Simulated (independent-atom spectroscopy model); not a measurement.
Ion backscattering of Sr₂DyGaCu₂O₇

Material: Sr₂DyGaCu₂O₇, density 6.203 g/cm³ (from a DFT-relaxed cell). Calculated for a thin film: kinematic factor at the mean atomic weight, Rutherford cross section in the laboratory frame with L'Ecuyer screening, area = atoms × cross section. Energy loss, isotope splitting and nuclear resonances are left out, resolution is ideal, and atoms about as light as the ion give no peak.

Conditions: 0.1 MeV ¹H ions, scattering angle 150°.

| energy (keV) | assignment | relative intensity | kinematic factor | cross section (b/sr) |
| --- | --- | --- | --- | --- |
| 79.0 | O | 11.7 | 0.7903 | 9.38 |
| 94.3 | Cu | 42.5 | 0.9426 | 120 |
| 94.8 | Ga | 24.2 | 0.9475 | 136 |
| 95.8 | Sr | 71.5 | 0.9580 | 201 |
| 97.7 | Dy | 100.0 | 0.9771 | 563 |
